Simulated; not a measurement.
## LiC₂ and its competing phases

These are results of DFT PBE, scalar-relativistic, plane waves, PAW, not measurements. Settings: cutoff 420 eV, Γ-centred meshes spaced at most about 0.3 Å⁻¹, and about 0.25 Å⁻¹ or finer for metals (2π included), Gaussian smearing. No spin polarisation.

Energies over the elements count from the elements' standard structures at the same level, with no fitted energy shifts.

These are static total energies at zero pressure. In LiC2 P4/mmm, LiC6 P6/mmm an odd number of electrons in the primitive cell allows no gap without spin; a larger cell or a magnetic state could open one. The reference form of C is held partly by dispersion forces, which this level lacks.

The competitors are the elements and 3 reference phases of this chemical system (from databases or known types: LiC, LiC12, LiC6), relaxed at the same level; other known phases may be missing.

The candidate was reached from: ordered vacancies on the anion sites of rhenium trioxide.

```cif
data_structure
_symmetry_space_group_name_H-M 'P4/mmm'
_symmetry_Int_Tables_number 123
_cell_length_a 4.3501
_cell_length_b 4.3501
_cell_length_c 1.3730
_cell_angle_alpha 90.000
_cell_angle_beta 90.000
_cell_angle_gamma 90.000
_cell_volume 25.98
loop_
_atom_site_label
_atom_site_type_symbol
_atom_site_symmetry_multiplicity
_atom_site_Wyckoff_symbol
_atom_site_fract_x
_atom_site_fract_y
_atom_site_fract_z
_atom_site_occupancy
Li1 Li 1 a 0.00000 0.00000 0.00000 1
C1 C 2 f 0.50000 0.00000 0.00000 1
```

**Question.** Is it stable, and against what?

**Answer.** Not stable. Its formation energy is 1.433 eV/atom. The lowest competing mixture at this composition is this:

```csv
phase,space group,source,share of atoms,ΔE_f (eV/atom)
Li,-,element,0.2222,-0.0036
LiC6,P6/mmm (No. 191),Materials Project,0.7778,-0.009
```

The lowest database cell of Li (-0.0036) lies slightly below the reference, hence the non-zero entry.

The mixture lies at -0.008 eV/atom, and the candidate lies 1.44 eV/atom above it. The candidate matches no cell in the subsets of the Crystallography Open Database and the Materials Project at hand. A phase this far over the hull is unlikely to be made. It holds C–C chains (shortest 1.37 Å).
